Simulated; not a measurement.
HfO2:
```
HfO2
1.0
    4.78886     0.00000     0.00000
    0.00000     4.78886     0.00000
    0.00000     0.00000     3.18585
Hf O
2 4
Direct
  0.00000   0.00000   0.00000
  0.50000   0.50000   0.50000
  0.19511   0.80489   0.50000
  0.80489   0.19511   0.50000
  0.69511   0.69511   0.00000
  0.30489   0.30489   0.00000
```

Cartesian axes are those of the cell as given.

Q: Give the high-frequency dielectric tensor and the Born effective charge tensors of the independent atoms from DFPT, LDA (plane waves, PAW).

A: 
ε∞:
```
4.63  0.00  0.00
0.00  4.63  0.00
0.00  0.00  5.23
```
Z* of atom 1 (Hf), rows: field, columns: displacement, in e:
```
5.37  0.63  0.00
0.63  5.37  0.00
0.00  0.00  6.29
```
Z* of atom 3 (O), rows: field, columns: displacement, in e:
```
-2.68   1.36   0.00
 1.36  -2.68   0.00
 0.00   0.00  -3.14
```

Space group P4_2/mnm (rutile). The workflow started from a Materials Project entry (that database holds measured and hypothetical structures alike); the Crystallography Open Database copy checked does not list it. It is not the phase usual at ambient conditions (monoclinic, space group No. 14). The cell was relaxed with LDA under the symmetry of its start; of distortions, only those at the zone centre were tested. No spin polarisation was allowed. Scalar-relativistic: spin–orbit coupling is off unless named, which matters more the heavier the elements.

Potentials: the later of the program's two PAW sets.
